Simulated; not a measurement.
Input and command of a calculation (plane waves; scalar-relativistic PAW potentials unless the input names others):

```yaml
crystal:
  lattice:
    - [3.3790994135, 0.0, 0.0]
    - [0.0, 3.3790994135, 0.0]
    - [0.0, 0.0, 27.4477485338]
  atoms:
    - { symbol: Sc, position: [0.5, 0.5, 0.3096793163] }
    - { symbol: Al, position: [0.0, 0.0, 0.3712344455] }
    - { symbol: Sc, position: [0.5, 0.5, 0.4327895747] }
    - { symbol: Al, position: [0.0, 0.0, 0.494676486] }
    - { symbol: Sc, position: [0.5, 0.5, 0.5569499507] }
    - { symbol: Al, position: [0.0, 0.0, 0.613335259] }
    - { symbol: Zn, position: [0.5, 0.5, 0.739713353] }
basis:
  ecutwfc: "20 eV"
kpoints:
  mp_grid: { grid: [9, 9, 1] }
hamiltonian:
  xc: pbe
scf:
  occupations: { method: gaussian, width: 0.1 }
  max_iter: 80
output:
  forces: true
  eigenvalues: true
  stress: true
efield:
  axis: 3
  dipole_correction: true
  ramp_width: 0.04
```

```bash
dft run input.yaml --threads 1 --pin off --max-ram 2560MiB --backend cpu --events-out ev --progress --plain --runs-dir out
```

Abridged log:
```
Basis set: ecut = 20 eV, 65 PW (Γ), exchange–correlation on 16×16×90 points (8 copies of the dense FFT grid, shifted against one another)
Bands: 34, of which v1, the nominal top of the filled ones, is band 27 counted from 1 (26 counted from 0)
Symmetry: 8 space group operations
k-points: 15 of 81
SCF iter   1: F=—  HF=-10362.120897 eV  |F-HF|=—  |Δ(HF+E_count)|=         —  Δρ=6.48e-1  dr2=2.72e3  ethr=1.77e-3  p=0.106 e·Å  D=6.10e-2 V/Å  ΔV_dip=-1.67 eV  dr2_dipole=2.28e1  V_vac-E_F(+/−)=-3.75/-2.37 eV  ⟨swp⟩=1.0  Hψ=948  notcnv=0
efield: sawtooth ramp at fractional position 0.0047 (placed from the atoms, in the widest stretch of the axis that holds none; the zero of the levels goes with the place), width 0.0400; the density the first Hamiltonian is built on has a dipole p = 0.106 e·Å; the dipole correction subtracts the counter field D = 6.10e-2 V/Å, which shifts the + side's vacuum level by -1.67 eV against the − side's; the planar-averaged density in the ramp window peaks in size at 2.1e-2 e/Å³
SCF iter   2: F=—  HF=-9122.116734 eV  |F-HF|=—  |Δ(HF+E_count)|=    1.24e3  Δρ=1.57e-1  dr2=5.86e3  ethr=1.77e-3  p=2.565 e·Å  D=1.48e0 V/Å  ΔV_dip=-40.65 eV  dr2_dipole=8.95e3  V_vac-E_F(+/−)=-12.42/25.26 eV  ⟨swp⟩=21.7  Hψ=6244  notcnv=0  defer=27  recentre
SCF iter   3: F=—  HF=-9060.530102 eV  |F-HF|=—  |Δ(HF+E_count)|=    6.16e1  Δρ=1.07e-1  dr2=1.40e3  ethr=1.77e-3  p=6.816 e·Å  D=3.94e0 V/Å  ΔV_dip=-108.01 eV  dr2_dipole=2.79e3  V_vac-E_F(+/−)=-2.40/104.61 eV  ⟨swp⟩=28.5  Hψ=8921  notcnv=4  defer=61
SCF iter   4: F=—  HF=-8984.265792 eV  |F-HF|=—  |Δ(HF+E_count)|=    7.63e1  Δρ=7.70e-2  dr2=2.51e3  ethr=1.77e-3  p=4.864 e·Å  D=2.81e0 V/Å  ΔV_dip=-77.08 eV  dr2_dipole=4.70e3  V_vac-E_F(+/−)=-7.40/65.78 eV  ⟨swp⟩=16.6  Hψ=4125  notcnv=0  defer=43
SCF iter   5: F=—  HF=-8955.647649 eV  |F-HF|=—  |Δ(HF+E_count)|=    2.86e1  Δρ=6.12e-2  dr2=1.19e3  ethr=1.77e-3  p=5.035 e·Å  D=2.91e0 V/Å  ΔV_dip=-79.80 eV  dr2_dipole=2.32e3  V_vac-E_F(+/−)=-4.90/69.08 eV  ⟨swp⟩=15.8  Hψ=3779  notcnv=0  defer=36
SCF iter   6: F=—  HF=-8920.839450 eV  |F-HF|=—  |Δ(HF+E_count)|=    3.48e1  Δρ=5.07e-2  dr2=4.61e2  ethr=1.77e-3  p=1.038 e·Å  D=5.99e-1 V/Å  ΔV_dip=-16.45 eV  dr2_dipole=3.48e2  V_vac-E_F(+/−)=19.50/32.80 eV  ⟨swp⟩=18.7  Hψ=5216  notcnv=0  defer=47
SCF iter   7: F=—  HF=-8904.848811 eV  |F-HF|=—  |Δ(HF+E_count)|=    1.60e1  Δρ=3.04e-2  dr2=6.13e1  ethr=1.77e-3  p=0.576 e·Å  D=3.33e-1 V/Å  ΔV_dip=-9.13 eV  dr2_dipole=1.94e0  V_vac-E_F(+/−)=27.17/34.67 eV  ⟨swp⟩=17.1  Hψ=4189  notcnv=0  defer=35
SCF iter   8: F=—  HF=-8896.186587 eV  |F-HF|=—  |Δ(HF+E_count)|=    8.66e0  Δρ=1.48e-2  dr2=1.41e1  ethr=1.77e-3  p=-0.251 e·Å  D=-1.45e-1 V/Å  ΔV_dip=3.98 eV  dr2_dipole=9.53e-1  V_vac-E_F(+/−)=31.85/27.43 eV  ⟨swp⟩=7.9  Hψ=1880  notcnv=0  defer=32
   ...
SCF iter  25: F=—  HF=-8891.514903 eV  |F-HF|=—  |Δ(HF+E_count)|=   2.25e-5  Δρ=1.40e-4  dr2=2.45e-4  ethr=1.69e-8  p=0.070 e·Å  D=4.03e-2 V/Å  ΔV_dip=-1.11 eV  dr2_dipole=9.47e-6  V_vac-E_F(+/−)=18.21/19.36 eV  ⟨swp⟩=2.3  Hψ=674  notcnv=0  defer=21
SCF iter  26: F=—  HF=-8891.514912 eV  |F-HF|=—  |Δ(HF+E_count)|=   9.41e-6  Δρ=1.49e-4  dr2=2.77e-4  ethr=1.69e-8  p=0.070 e·Å  D=4.02e-2 V/Å  ΔV_dip=-1.10 eV  dr2_dipole=8.19e-6  V_vac-E_F(+/−)=18.21/19.36 eV  ⟨swp⟩=1.0  Hψ=489  notcnv=0  defer=21
SCF iter  27: F=—  HF=-8891.514854 eV  |F-HF|=—  |Δ(HF+E_count)|=   5.78e-5  Δρ=7.37e-5  dr2=1.15e-4  ethr=1.69e-8  p=0.069 e·Å  D=4.01e-2 V/Å  ΔV_dip=-1.10 eV  dr2_dipole=7.29e-5  V_vac-E_F(+/−)=18.21/19.36 eV  ⟨swp⟩=3.9  Hψ=1007  notcnv=0  defer=21
SCF iter  28: F=—  HF=-8891.514831 eV  |F-HF|=—  |Δ(HF+E_count)|=   2.38e-5  Δρ=1.52e-5  dr2=5.81e-6  ethr=1.69e-8  p=0.071 e·Å  D=4.09e-2 V/Å  ΔV_dip=-1.12 eV  dr2_dipole=6.67e-7  V_vac-E_F(+/−)=18.20/19.37 eV  ⟨swp⟩=5.7  Hψ=1361  notcnv=0  defer=21
SCF iter  29: F=—  HF=-8891.514830 eV  |F-HF|=—  |Δ(HF+E_count)|=   9.30e-7  Δρ=9.01e-6  dr2=1.98e-6  ethr=1.08e-8  p=0.071 e·Å  D=4.08e-2 V/Å  ΔV_dip=-1.12 eV  dr2_dipole=4.27e-7  V_vac-E_F(+/−)=18.20/19.37 eV  ⟨swp⟩=2.3  Hψ=619  notcnv=0  defer=21
SCF iter  30: F=—  HF=-8891.514829 eV  |F-HF|=—  |Δ(HF+E_count)|=   5.26e-7  Δρ=3.03e-6  dr2=1.81e-6  ethr=3.66e-9  p=0.070 e·Å  D=4.06e-2 V/Å  ΔV_dip=-1.11 eV  dr2_dipole=1.78e-6  V_vac-E_F(+/−)=18.20/19.36 eV  ⟨swp⟩=4.9  Hψ=1087  notcnv=0  defer=21
SCF iter  31: F=—  HF=-8891.514829 eV  |F-HF|=—  |Δ(HF+E_count)|=   2.89e-8  Δρ=2.36e-6  dr2=1.24e-6  ethr=3.34e-9  p=0.070 e·Å  D=4.06e-2 V/Å  ΔV_dip=-1.11 eV  dr2_dipole=1.16e-6  V_vac-E_F(+/−)=18.20/19.36 eV  ⟨swp⟩=1.1  Hψ=490  notcnv=0  defer=21
SCF iter  32: F=-8891.514829 eV  HF=-8891.514829 eV  |F-HF|=3.55e-8  |Δ(HF+E_count)|=   3.48e-8  Δρ=7.26e-7  dr2=2.75e-8  ethr=1.85e-10  p=0.070 e·Å  D=4.06e-2 V/Å  ΔV_dip=-1.11 eV  dr2_dipole=9.61e-9  V_vac-E_F(+/−)=18.20/19.36 eV  ⟨swp⟩=28.7  Hψ=5101  notcnv=0
the search or the solves at the SCF's close seem to have found levels that the self-consistency loop had missed (the run counts 1). By its estimate they hold under 1e-12 electrons; where the run keeps them, the occupations were computed again with them
SCF 1 converged in 32 iterations: F = -8891.514829 eV  dr2 = 2.75e-8
SCF converged after 32 iterations
Free energy (F): -8891.514829 eV
Harris-Foulkes:  -8891.514829 eV  (|F-HF|=3.55e-8)
Internal energy: -8891.501736 eV  (E = F + TS)
E sigma→0 (E₀):  -8891.508283 eV
Entropy (-TS):   -0.013093 eV (-1.870 meV/atom)
Fermi energy:    5.666301 eV
Dipole field:    D = 0.040492 V/Å  (p = 0.070133 e·Å, saw-weighted, corrected)
Work function:   Φ+ = 18.2026 eV (in doubt: plateau slope 9.8e-1 eV/Å)   Φ− = 19.3613 eV (in doubt: plateau slope 9.5e-1 eV/Å)
Levels:          The Fermi level and band energies are counted from a zero that moves with the ramp; work functions are not
Vacuum region:   at the solve's end the planar-averaged density reaches 3.05e-3 e/Å³ inside the ramp window [0.9683, 0.0811] (bound 1e-5 e/Å³)
--- Forces (eV/Å), atoms counted from 1 ---
  atom   1  Sc     0.00000000     0.00000000   -27.00470711
  atom   2  Al     0.00000000     0.00000000    -1.63949520
  atom   3  Sc     0.00000000     0.00000000     2.28962002
  atom   4  Al     0.00000000     0.00000000    -1.58528027
  atom   5  Sc     0.00000000     0.00000000     6.16263363
  atom   6  Al     0.00000000     0.00000000    26.37946176
  atom   7  Zn     0.00000000     0.00000000    -4.76892024
--- Stress (GPa, compression-positive) ---
     -369.123000       0.000000       0.000000
        0.000000    -369.123000       0.000000
        0.000000       0.000000    -427.425338
  P = ⅓ Tr σ = -388.5571 GPa (-3885.571 kbar)
```

Q: Find the fault.

A: The fault is a cutoff far too low (basis.ecutwfc: 420 → "20 eV", the first being the value of the sound run). Setting it back cures it. The log, from which this was withheld above, says: «Warning: basis.ecutwfc = 20 eV is below the records' recommended 420 eV, and the density's cutoff is lower with it unless basis.ecutrho_ratio is high enough to keep the records' density cutoff: compare with a run at a higher cutoff» «WARN: efield: at this solve's end the planar-averaged density reaches 3.05e-3 e/Å³ inside the ramp window [0.9683, 0.0811] (bound 1e-5 e/Å³); the window's nearer edge stands 6.27 Å from this solve's nearest atom along the axis. Its work functions, free energy, forces, stress, dipole, levels and responses can be off …» The run converged all the same, with an energy at zero smearing 349.6 eV/atom above the reference's, pressure -388.56 GPa (averaged over a cell that holds vacuum), largest force 27.005 eV/Å, no gap on the mesh, so convergence alone doesn't show that an input is right. A reference run from the same start on usual settings converged with pressure -0.98 GPa (averaged over a cell that holds vacuum), largest force 0.305 eV/Å, no gap on the mesh.

The run took 3.2 s on 1 thread of AMD EPYC 7R43 64-Core Processor (Zen 3), on a shared host, peak memory 0.32 GiB.